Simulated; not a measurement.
Relaxed TiPbO3 (cubic perovskite):

```yaml
crystal:
  lattice:
    - [3.93551, 0.00000, 0.00000]
    - [0.00000, 3.93551, 0.00000]
    - [0.00000, 0.00000, 3.93551]
  atoms:
    - { symbol: Pb, position: [0.00000, 0.00000, 0.00000] }
    - { symbol: Ti, position: [0.50000, 0.50000, 0.50000] }
    - { symbol: O, position: [0.00000, 0.50000, 0.50000] }
    - { symbol: O, position: [0.50000, 0.50000, 0.00000] }
    - { symbol: O, position: [0.50000, 0.00000, 0.50000] }
```

The numbers are results of r2SCAN (plane waves to 500 eV, PAW, scalar-relativistic), not measurements. k mesh 7×7×7 (Γ-centred), Fermi-Dirac smearing 0.05 eV. Spin-orbit coupling is left out, though Pb is heavy. The PAW data are the program's earlier set. This is a high-temperature form of TiPbO3. TiPbO3 is run without spin polarisation. TiPbO3 was relaxed with its symmetry unable to fall.

One atom of the cell was then moved (with its periodic images), all else fixed, and the forces (eV/Å) came out as:

```json
[
 {"atom": "Pb1", "Fx": "-0.298", "Fy": "0.000", "Fz": "0.000"},
 {"atom": "Ti2", "Fx": "0.149", "Fy": "0.000", "Fz": "0.000"},
 {"atom": "O3", "Fx": "2.212", "Fy": "0.000", "Fz": "0.000"},
 {"atom": "O4", "Fx": "0.065", "Fy": "0.000", "Fz": "0.000"},
 {"atom": "O5", "Fx": "-2.128", "Fy": "0.000", "Fz": "0.000"}
]
```

Question: Which atom was moved, and by which vector (Å)?

Answer: O5, by (0.47, 0.00, 0.00), 0.47 Å in all.

(For displaced atoms, the force is minus the slope of the energy, and its curvature is a force constant, which sets phonon frequencies.)
